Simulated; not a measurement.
LaN (rock salt, Fm-3m) under volume change, PBE in a plane-wave PAW code, scaled uniformly.

| V (Å³/atom) | E − E(relaxed) (meV/atom) | P (GPa) |
|---|---|---|
| 17.039 | 67.3 | 13.72 |
| 17.601 | 28.4 | 8.53 |
| 18.163 | ___ | ___ |
| 18.725 | 0.0 | 0.00 |
| 19.286 | 6.1 | -3.39 |
| 19.848 | ___ | ___ |
| 20.410 | 49.9 | -8.83 |

Task: Complete the blanks.

Result: 
- 18.163, E − E(relaxed) (meV/atom): 6.7
- 18.163, P (GPa): 3.96
- 19.848, E − E(relaxed) (meV/atom): 23.2
- 19.848, P (GPa): -6.33

Task: What does a third-order Birch–Murnaghan fit give for V₀, B₀ and B′?

Result: V₀ = 18.73 Å³/atom, B₀ = 121 GPa, B′ = 3.8.

The start of the workflow was typed in or built on a structure type; the Crystallography Open Database files this formula in space group No. 225, but the cells were not matched. Its standing as an ambient phase is unchecked. Symmetry was held in the PBE relaxation; its stability against distortions is not shown here. Spin–orbit coupling is left out wherever it is not named.

Potentials: the earlier of the program's two PAW sets.
